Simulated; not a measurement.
A run. Input:

Input:
```yaml
crystal:
  lattice:
    - [2.2245284143, -6.809613243, 0.0]
    - [2.2245284143, 6.809613243, 0.0]
    - [0.0, 0.0, 4.468724668]
  atoms:
    - { symbol: Sc, position: [0.8436907712, 0.1563092288, 0.5] }
    - { symbol: Sc, position: [0.1563092288, 0.8436907712, 0.5] }
    - { symbol: In, position: [0.676271781, 0.323728219, 0.0] }
    - { symbol: In, position: [0.323728219, 0.676271781, 0.0] }
    - { symbol: In, position: [0.5, 0.5, 0.5] }
    - { symbol: In, position: [0.0, 0.0, 0.0] }
kpoints:
  mp_grid: { grid: [10, 10, 9] }
hamiltonian:
  xc: r2scan
  pseudopotentials: { kind: paw }
scf:
  occupations: { method: gaussian, width: 0.1 }
relax:
  f_tol: 0.01
  max_steps: 60
  cell: { stress_tol: 0.008 }
output: { eigenvalues: true }
```

Output (shortened):

```
Pseudopotential: Sc, paw, valence charge 11
Pseudopotential: In, paw, valence charge 13
Functional definition: r2SCAN
Crystal: 6 atoms, lattice volume = 135.386 Å³
Basis set: ecut = 500 eV, 3417 PW (Γ), exchange–correlation on 216×216×144 points (64 copies of the dense FFT grid, shifted against one another)
Bands: 45, of which v1, the nominal top of the filled ones, is band 37 counted from 1 (36 counted from 0)
Symmetry: 8 space group operations
Space group: Cmmm (ITA 65), of the structure as read, at distance tolerance 5.1e-5 Å
k-points: 155 of 900
SCF iter   1: F=—  HF=-26731.271254 eV  |F-HF|=—  |Δ(HF+E_count)|=         —  Δρ=1.15e-2  dr2=2.41e-1  dr2_τ=2.63e-2  ethr=1.77e-3  ⟨swp⟩=6.7  Hψ=26090  notcnv=0
preconditioner: auto → Kerker (q_TF=auto, 2.467 Å⁻¹)
SCF iter   2: F=—  HF=-26731.313824 eV  |F-HF|=—  |Δ(HF+E_count)|=   4.26e-2  Δρ=4.14e-3  dr2=3.18e-2  dr2_τ=1.57e-3  ethr=3.26e-4  ⟨swp⟩=2.8  Hψ=14343  notcnv=0  defer=279
SCF iter   3: F=—  HF=-26731.310973 eV  |F-HF|=—  |Δ(HF+E_count)|=   2.85e-3  Δρ=1.42e-3  dr2=4.90e-3  dr2_τ=1.61e-4  ethr=4.30e-5  ⟨swp⟩=2.7  Hψ=11142  notcnv=0  defer=279
SCF iter   4: F=—  HF=-26731.311475 eV  |F-HF|=—  |Δ(HF+E_count)|=   5.03e-4  Δρ=3.67e-4  dr2=5.70e-4  dr2_τ=3.28e-6  ethr=6.63e-6  ⟨swp⟩=2.0  Hψ=7911  notcnv=0  defer=279
SCF iter   5: F=—  HF=-26731.311471 eV  |F-HF|=—  |Δ(HF+E_count)|=   4.46e-6  Δρ=1.05e-4  dr2=3.02e-5  dr2_τ=1.10e-6  ethr=7.70e-7  ⟨swp⟩=2.0  Hψ=8111  notcnv=0  defer=279
SCF iter   6: F=—  HF=-26731.311477 eV  |F-HF|=—  |Δ(HF+E_count)|=   6.04e-6  Δρ=3.83e-5  dr2=4.62e-6  dr2_τ=4.19e-8  ethr=4.09e-8  ⟨swp⟩=2.0  Hψ=7859  notcnv=0  defer=279
SCF iter   7: F=—  HF=-26731.311478 eV  |F-HF|=—  |Δ(HF+E_count)|=   1.10e-6  Δρ=1.32e-5  dr2=4.62e-7  dr2_τ=9.89e-9  ethr=6.25e-9  ⟨swp⟩=2.0  Hψ=8098  notcnv=0  defer=279
SCF iter   8: F=-26731.311478 eV  HF=-26731.311478 eV  |F-HF|=2.72e-9  |Δ(HF+E_count)|=   1.16e-7  Δρ=3.50e-6  dr2=1.87e-8  dr2_τ=4.65e-10  ethr=1.35e-10  ⟨swp⟩=11.7  Hψ=31252  notcnv=0
SCF 1 converged in 8 iterations: F = -26731.311478 eV  dr2 = 1.87e-8
relax step   1: F+E_penalty+E_count = -26731.31147797 eV  Δ(F+E_penalty+E_count) = +0.000e0 eV  max|allowed force component| = 3.453e-2 eV/Å  Δτ_max = 0.0000 Å  P = +0.008 GPa  Ω = 135.386 Å³  (8 SCF iters, dr2 threshold 1.00e-7 eV, accepted)
Crystal: 6 atoms, lattice volume = 135.424 Å³
Basis set: ecut = 500 eV, 3441 PW (Γ), exchange–correlation on 216×216×144 points (64 copies of the dense FFT grid, shifted against one another)
iter 1 solved again at ethr=2.82e-6 eV; its pass at ethr=3.10e-3 eV (dr2=2.08e-3 eV) is discarded
SCF iter   1: F=—  HF=-26731.304988 eV  |F-HF|=—  |Δ(HF+E_count)|=         —  Δρ=6.18e-4  dr2=2.12e-3  dr2_τ=1.08e-2  ethr=2.82e-6  ⟨swp⟩=2.2  Hψ=30115  notcnv=0
preconditioner: auto → Kerker (q_TF=auto, 2.467 Å⁻¹)
SCF iter   2: F=—  HF=-26731.311745 eV  |F-HF|=—  |Δ(HF+E_count)|=   6.76e-3  Δρ=3.34e-4  dr2=8.19e-4  dr2_τ=5.90e-6  ethr=2.82e-6  ⟨swp⟩=2.0  Hψ=12722  notcnv=0
SCF iter   3: F=—  HF=-26731.311615 eV  |F-HF|=—  |Δ(HF+E_count)|=   1.29e-4  Δρ=1.38e-4  dr2=1.47e-4  dr2_τ=4.35e-6  ethr=1.11e-6  ⟨swp⟩=2.0  Hψ=7766  notcnv=0
SCF iter   4: F=—  HF=-26731.311592 eV  |F-HF|=—  |Δ(HF+E_count)|=   2.30e-5  Δρ=6.05e-5  dr2=5.97e-6  dr2_τ=4.23e-7  ethr=1.99e-7  ⟨swp⟩=2.0  Hψ=8066  notcnv=0
SCF iter   5: F=—  HF=-26731.311591 eV  |F-HF|=—  |Δ(HF+E_count)|=   1.69e-6  Δρ=2.01e-5  dr2=8.29e-7  dr2_τ=3.28e-8  ethr=8.06e-9  ⟨swp⟩=2.0  Hψ=8230  notcnv=0
SCF iter   6: F=—  HF=-26731.311591 eV  |F-HF|=—  |Δ(HF+E_count)|=   1.74e-7  Δρ=8.56e-6  dr2=1.29e-7  dr2_τ=6.30e-9  ethr=1.12e-9  ⟨swp⟩=2.2  Hψ=9020  notcnv=0
SCF iter   7: F=-26731.311591 eV  HF=-26731.311591 eV  |F-HF|=1.24e-9  |Δ(HF+E_count)|=   2.82e-8  Δρ=2.57e-6  dr2=1.48e-8  dr2_τ=3.39e-10  ethr=1.01e-10  ⟨swp⟩=5.3  Hψ=25359  notcnv=0
SCF 2 converged in 7 iterations: F = -26731.311591 eV  dr2 = 1.48e-8
relax step   2: F+E_penalty+E_count = -26731.31159091 eV  Δ(F+E_penalty+E_count) = -1.129e-4 eV  max|allowed force component| = 3.480e-2 eV/Å  Δτ_max = 0.0092 Å  P = -0.004 GPa  Ω = 135.424 Å³  energy of the carried Pulay correction = -9.966e-6 eV  (7 SCF …
Crystal: 6 atoms, lattice volume = 135.407 Å³
iter 1 solved again at ethr=6.51e-7 eV; its pass at ethr=3.10e-3 eV (dr2=4.81e-4 eV) is discarded
SCF iter   1: F=—  HF=-26731.310283 eV  |F-HF|=—  |Δ(HF+E_count)|=         —  Δρ=2.97e-4  dr2=4.88e-4  dr2_τ=2.63e-3  ethr=6.51e-7  ⟨swp⟩=1.8  Hψ=26880  notcnv=0
preconditioner: auto → Kerker (q_TF=auto, 2.467 Å⁻¹)
SCF iter   2: F=—  HF=-26731.311853 eV  |F-HF|=—  |Δ(HF+E_count)|=   1.57e-3  Δρ=1.59e-4  dr2=1.88e-4  dr2_τ=1.39e-6  ethr=6.51e-7  ⟨swp⟩=2.0  Hψ=12718  notcnv=0
SCF iter   3: F=—  HF=-26731.311822 eV  |F-HF|=—  |Δ(HF+E_count)|=   3.07e-5  Δρ=6.64e-5  dr2=3.31e-5  dr2_τ=9.94e-7  ethr=2.54e-7  ⟨swp⟩=2.0  Hψ=7750  notcnv=0
SCF iter   4: F=—  HF=-26731.311813 eV  |F-HF|=—  |Δ(HF+E_count)|=   8.42e-6  Δρ=2.83e-5  dr2=1.29e-6  dr2_τ=1.05e-7  ethr=4.48e-8  ⟨swp⟩=2.0  Hψ=8042  notcnv=0
SCF iter   5: F=—  HF=-26731.311814 eV  |F-HF|=—  |Δ(HF+E_count)|=   2.88e-7  Δρ=9.17e-6  dr2=1.61e-7  dr2_τ=7.57e-9  ethr=1.74e-9  ⟨swp⟩=2.0  Hψ=8213  notcnv=0
SCF iter   6: F=-26731.311814 eV  HF=-26731.311814 eV  |F-HF|=1.07e-9  |Δ(HF+E_count)|=   3.75e-8  Δρ=3.91e-6  dr2=2.62e-8  dr2_τ=1.41e-9  ethr=1.02e-10  ⟨swp⟩=5.8  Hψ=24649  notcnv=0
SCF 3 converged in 6 iterations: F = -26731.311814 eV  dr2 = 2.62e-8
relax step   3: F+E_penalty+E_count = -26731.31181374 eV  Δ(F+E_penalty+E_count) = -2.228e-4 eV  max|allowed force component| = 7.326e-4 eV/Å  Δτ_max = 0.0046 Å  P = -0.001 GPa  Ω = 135.407 Å³  energy of the carried Pulay correction = -5.359e-6 eV  (6 SCF …
Crystal: 6 atoms, lattice volume = 135.407 Å³
iter 1 solved again at ethr=2.77e-8 eV; its pass at ethr=3.10e-3 eV (dr2=2.05e-5 eV) is discarded
SCF iter   1: F=—  HF=-26731.311822 eV  |F-HF|=—  |Δ(HF+E_count)|=         —  Δρ=5.16e-6  dr2=2.72e-8  dr2_τ=1.60e-8  ethr=2.77e-8  ⟨swp⟩=4.0  Hψ=46323  notcnv=0
preconditioner: auto → Kerker (q_TF=auto, 2.467 Å⁻¹)
SCF iter   2: F=—  HF=-26731.311821 eV  |F-HF|=—  |Δ(HF+E_count)|=   1.23e-6  Δρ=3.03e-6  dr2=1.27e-8  dr2_τ=1.23e-9  ethr=3.68e-11  ⟨swp⟩=2.1  Hψ=12748  notcnv=0
SCF iter   3: F=—  HF=-26731.311821 eV  |F-HF|=—  |Δ(HF+E_count)|=   1.63e-8  Δρ=8.43e-7  dr2=1.61e-9  dr2_τ=7.06e-11  ethr=1.72e-11  ⟨swp⟩=2.4  Hψ=10446  notcnv=0
SCF iter   4: F=—  HF=-26731.311821 eV  |F-HF|=—  |Δ(HF+E_count)|=  6.62e-10  Δρ=2.46e-7  dr2=9.94e-11  dr2_τ=1.02e-11  ethr=2.18e-12  ⟨swp⟩=2.3  Hψ=11795  notcnv=0
SCF iter   5: F=—  HF=-26731.311821 eV  |F-HF|=—  |Δ(HF+E_count)|=  6.91e-11  Δρ=8.13e-8  dr2=1.36e-11  dr2_τ=6.36e-13  ethr=1.00e-12  ⟨swp⟩=1.0  Hψ=6977  notcnv=0
SCF iter   6: F=—  HF=-26731.311821 eV  |F-HF|=—  |Δ(HF+E_count)|=  7.28e-12  Δρ=2.37e-8  dr2=1.92e-12  dr2_τ=5.60e-14  ethr=1.00e-12  ⟨swp⟩=1.0  Hψ=6975  notcnv=0
SCF iter   7: F=-26731.311821 eV  HF=-26731.311821 eV  |F-HF|=7.28e-12  |Δ(HF+E_count)|=  7.28e-12  Δρ=7.28e-9  dr2=1.50e-13  dr2_τ=1.03e-14  ethr=1.00e-12  ⟨swp⟩=5.1  Hψ=25038  notcnv=0
SCF 4 converged in 7 iterations: F = -26731.311821 eV  dr2 = 1.50e-13
relax step   4: F+E_penalty+E_count = -26731.31182089 eV  Δ(F+E_penalty+E_count) = -7.148e-6 eV  max|allowed force component| = 7.633e-4 eV/Å  Δτ_max = 0.0000 Å  P = -0.001 GPa  Ω = 135.407 Å³  stress off target by 2.64e-3 GPa  SCF on the basis re-selected at …
basis re-selected at this cell: Δ(F+E_penalty+E_count) = -7.148e-6 eV, ΔP = +0.000 GPa vs the last step
the relaxation is at rest under the 8 symmetry operations that the run kept from its start: a minimum is not shown …
SCF converged after 7 iterations
Stability not checked: this state was not tested for a lower state beside it, because too few of the mixer's solves of this state at the end of the SCF gave a …
Free energy (F): -26731.311821 eV
Harris-Foulkes:  -26731.311821 eV  (|F-HF|=7.28e-12)
Internal energy: -26731.298838 eV  (E = F + TS)
E sigma→0 (E₀):  -26731.305329 eV
Entropy (-TS):   -0.012983 eV (-2.164 meV/atom)
Fermi energy:    11.685836 eV
--- Per-component energies (eV) ---
  E_band       = -363.359966
  E_kinetic    = 1496.830226
  E_local      = -5599.888441  (includes V_loc(G=0)·N_el)
  E_nonlocal   = 1630.216893
  E_hartree    = 2132.821777
  E_xc         = -1008.835072
  E_vxc        = -717.913926  (∫ρ·V_xc dr)
  E_paw        = -18661.132016  (= ΣΔE_a)
  E_vpaw       = -1487.696341  (= ΣTr[D̂ρ^β])
  E_aug_tail   = 0.000040  (compensation charges beyond the density's cutoff)
  E_vtau       = 49.448037  (kinetic-family band-sum trace: ∫τ·v_τ [+ j·A + Jᵃ·Aᵃ] dr)
  E_ewald      = -6724.697445
  E_core_change = 3.385200  (= ΣΔE_core)
  E_smearing   = -0.012983  (= −TS)
  E_closure    =  0.000000  (closes the sum)
  Σ components = -26731.311821   (vs F -26731.311821, Δ=0.00e0)
  [band-id]    e_kinetic+e_local+e_nonlocal+2·e_hartree+e_vxc+e_vpaw+e_augmentation_tail+e_vtau = -363.359959   (vs E_band -363.359966, Δ=6.59e-6)
--- Forces (eV/Å), atoms counted from 1 ---
  atom   1  Sc     0.00000000    -0.00054922     0.00000000
  atom   2  Sc     0.00000000     0.00054922     0.00000000
  atom   3  In     0.00000000    -0.00076331     0.00000000
  atom   4  In     0.00000000     0.00076331     0.00000000
  atom   5  In     0.00000000     0.00000000     0.00000000
  atom   6  In     0.00000000     0.00000000     0.00000000
  max |Σ_I F_I| component: 0.0 eV/Å
--- Stress (GPa, compression-positive) ---
       -0.002639       0.000000       0.000000
        0.000000       0.000481       0.000000
        0.000000       0.000000      -0.001991
  P = ⅓ Tr σ = -0.0014 GPa (-0.014 kbar)
--- Band table (eV; the first three rows and the last of 155) ---
  k-point 0: bands = ["-40.2421", "-40.2291", "-17.9232", "-17.9231", "-17.9150", "-17.9064", "-17.8599", "-17.8348", "-3.7998", "-3.7235", "-3.6903", "-3.6116", "-3.5649", "-3.4557", "-3.4261", "-3.4177", "-3.3439", "-3.3271", "-3.3152", "-3.2473", …
  k-point 1: bands = ["-40.2420", "-40.2291", "-17.9246", "-17.9230", "-17.9150", "-17.9074", "-17.8600", "-17.8348", "-3.7797", "-3.7196", "-3.6754", "-3.6071", "-3.5545", "-3.4509", "-3.4244", "-3.4227", "-3.3458", "-3.3233", "-3.3168", "-3.2559", …
  k-point 2: bands = ["-40.2419", "-40.2290", "-17.9281", "-17.9225", "-17.9151", "-17.9098", "-17.8600", "-17.8348", "-3.7209", "-3.7091", "-3.6333", "-3.5934", "-3.5273", "-3.4403", "-3.4349", "-3.4211", "-3.3505", "-3.3240", "-3.3141", "-3.2766", …
  k-point 154: bands = ["-40.2414", "-40.2292", "-17.9332", "-17.9161", "-17.9151", "-17.9129", "-17.8602", "-17.8437", "-3.5954", "-3.5608", "-3.5039", "-3.4964", "-3.4888", "-3.4581", "-3.4407", "-3.4345", "-3.4275", "-3.3838", "-3.3640", "-3.3036", …
--- Relaxed structure (3 steps of the walk, 3 accepted, 1 SCFs on fresh bases) ---
  F+E_penalty+E_count = -26731.31182089 eV   max|allowed force component| = 7.633e-4 eV/Å   (the final SCF, on the basis selected at the relaxed cell)
  cell:  # Å, volume = 135.4067 Å³
    - [2.227760594072475, -6.801140968932671, 4.9108343009127e-19]
    - [2.227760594072475, 6.801140968932671, -4.9108343009127e-19]
    - [0.0, -3.222674415982117e-19, 4.468479039199081]
  atoms:
    - { symbol: Sc, position: [0.8440268213710066, 0.1559731786289934, 0.5000000000000001] }
    - { symbol: Sc, position: [0.1559731786289934, 0.8440268213710066, 0.5000000000000001] }
    - { symbol: In, position: [0.6760727135827085, 0.3239272864172915, 0.0] }
    - { symbol: In, position: [0.3239272864172915, 0.6760727135827085, 0.0] }
    - { symbol: In, position: [0.5, 0.5, 0.5000000000000001] }
    - { symbol: In, position: [0.0, 0.0, 0.0] }
```

Cost: about 8 core-minutes (a rough figure) on shared cores.

The first step of the workflow began from a Materials Project structure, measured or hypothetical; the Crystallography Open Database copy checked does not list it. With Sc and In taken as one species the cell has the higher symmetry Fm-3m, so it may be an ordered model of a mixed-site phase. Whether it is the stable phase at ambient conditions was not checked. The cell was relaxed with r²SCAN under the symmetry of its start; whether a distortion lowers the energy is not shown. No spin polarisation was allowed. Scalar-relativistic: spin–orbit coupling is off unless named, which matters more the heavier the elements.

Potentials: the later of the program's two PAW sets.

The program is a plane-wave DFT code.
